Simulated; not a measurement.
C4H:
```
CELL_PARAMETERS angstrom
      2.52783     0.00000     0.00000
     -1.26392     2.18917     0.00000
      0.00000     0.00000    44.00000
ATOMIC_POSITIONS crystal
  C  0.33333 0.66667 0.42435
  C  0.66667 0.33333 0.43543
  C  0.66667 0.33333 0.47073
  C  0.00000 0.00000 0.48242
  C  0.00000 0.00000 0.51758
  C  0.33333 0.66667 0.52927
  C  0.33333 0.66667 0.56457
  C  0.66667 0.33333 0.57565
  H  0.33333 0.66667 0.39914
  H  0.66667 0.33333 0.60086
```
Free-standing layer in the xy plane with vacuum along z and no interaction between images.

Relaxed with PBE.

Q: All from PBE in a plane-wave PAW code, unless another level is named. Give the electron affinity (Kohn–Sham).

A: 0.89 eV.

Q: And the electron effective mass, in the valley at Γ?

A: 1.2 mₑ.

Q: What about the band gap?

A: 2.79 eV (direct).

Space group P-3m1 (diamond (111) sheet of 4 bilayers). The layer was typed in or built on a layer type; whether it exists free-standing was not checked. Symmetry was held in the PBE relaxation; its stability against distortions is not shown here.

Potentials: the later of the program's two PAW sets.
